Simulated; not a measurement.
Values for one crystal, relaxed and computed with an electronic-structure code at the PBEsol level (PAW); other levels are named.

- Volume per atom = 18.47 Å³
- Electronic character = metallic (no gap)
- Elastic constants (relaxed ions, GPa) = C11 = 278, C12 = 91.2, C44 = -22.2
- Mechanical stability = unstable (C has a negative eigenvalue)
- Zone-centre stability = no imaginary mode at Γ
- Pressure derivative B′ = 4.2
- Formation energy from the elements (no fitted shifts) = 0.100 eV/atom

Which compound is it?
(A) AlPt, rock salt
(B) ZrRu, rock salt
(C) AlNi, rock salt
(D) ZrRh3, I4/mmm (Rh on 2b, Rh on 4d, Zr on 2a)

B, ZrRu, rock salt

Space group Fm-3m (rock salt). The start of the workflow was typed in or built on a structure type; neither database checked (COD, Materials Project) lists it. COD files the formula under space group No. 221, so this cell is another polymorph or a model. Its standing as an ambient phase is unchecked. The PBEsol relaxation kept the symmetry of its start. No spin polarisation was allowed. As this level gives no gap, shear constants depend on the k-mesh and smearing (Fermi–Dirac, 0.1 eV here). The references are the lowest solids computed at this level, not always the standard phases. Scalar-relativistic: spin–orbit coupling is off unless named, which matters more the heavier the elements.

Potentials: the earlier of the program's two PAW sets. The files were generated under PBE; for other functionals the program regenerates the frozen cores, and for LDA and PBEsol the local potential too.
